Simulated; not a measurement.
**Y$_{2}$NO$_{2}$ as a free-standing sheet: computed properties**

Y2NO2:
```
CELL_PARAMETERS angstrom
      3.55816     0.00000     0.00000
     -1.77908     3.08145     0.00000
      0.00000     0.00000    35.00000
ATOMIC_POSITIONS crystal
  O  0.33333 0.66667 0.43672
  Y  0.66667 0.33333 0.45731
  N  0.00000 0.00000 0.50000
  Y  0.33333 0.66667 0.54269
  O  0.66667 0.33333 0.56328
```
The run is spin-polarised; directions of the spins, atom by atom: 0 0 ↑ 0 0.
Free-standing layer in the xy plane with vacuum along z and no interaction between images.

Method: plane-wave PAW r²SCAN+D4. Lattice and atoms are relaxed at this level; other levels are named.

### Structure

| Quantity | Result |
|---|---|
| In-plane lattice | a = 3.558 Å |
| Distance between the outermost nuclei | 4.43 Å |

### Electronic structure

| Quantity | Result |
|---|---|
| Electronic character | metallic (in the ferromagnetic state) |
| Work function | 6.01 eV |

### Magnetism

| Item | Value |
|---|---|
| Magnetic order | ferromagnetic (as run; not the lowest order found) |
| Net moment | 0.20 μB per atom |

Space group P-3m1 (M2XT2 MXene (fcc sites)-type). The layer was typed in or built on a layer type; whether it exists free-standing was not checked. Symmetry was held in the r²SCAN+D4 relaxation; its stability against distortions is not shown here. All values are for the ferromagnetic state. On coarse meshes, a striped antiferromagnetic order in a doubled cell came out slightly lower in energy, with a gap of 0.44 eV, so the metallic character belongs to the ferromagnetic order and not to the lowest order found. Other orbital occupations within this spin state were not tried. No Hubbard U is applied.

Potentials: the later of the program's two PAW sets.
